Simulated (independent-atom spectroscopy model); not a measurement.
Simulated for a thin foil from relativistic binary-encounter-Bethe cross sections with tabulated yields, Coster-Kronig feeding and branching; no absorption or detector response. Only a fixed set of main lines is modelled (Kα, Kβ; from Sc Lℓ, Lη, Lα, Lβ1-4,6,15, Lγ1-3; from Gd Mα and Mβ, which are rough), and Siegbahn partners within 80 eV are merged at their weighted mean. Lines under 0.5 % are left out. Conditions: 300 keV beam, spectrum up to 20 keV.

Problem. Every element of the compound shows at least one peak. Which elements are present, and in what ratio?

```csv
energy (keV),relative intensity
0.811,6.1
0.831,1.4
0.929,98.8
0.949,25.4
1.022,5.0
4.121,0.75
4.649,19.2
5.042,8.5
5.062,1.3
5.143,2.0
5.384,3.1
5.792,1.4
6.069,0.78
8.041,100.0
8.905,13.4
```

In this model the signal per atom, relative to the largest, is 1.00 for the peak at 8.041, 0.961 for the peak at 4.649.

Solution. LaCu₅. Assignments: 0.811 Cu Lℓ, 0.831 Cu Lη, 0.929 Cu Lα1,2, 0.949 Cu Lβ1, 1.022 Cu Lβ3,4, 4.121 La Lℓ, 4.649 La Lα1,2, 5.042 La Lβ1, 5.062 La Lβ4, 5.143 La Lβ3, 5.384 La Lβ2,15, 5.792 La Lγ1, 6.069 La Lγ2,3, 8.041 Cu Kα1,2, 8.905 Cu Kβ1,3. Intensity over signal per atom gives Cu 100.0/1.00 ≈ 100, La 19.2/0.961 ≈ 20, in the ratio 5 : 1.
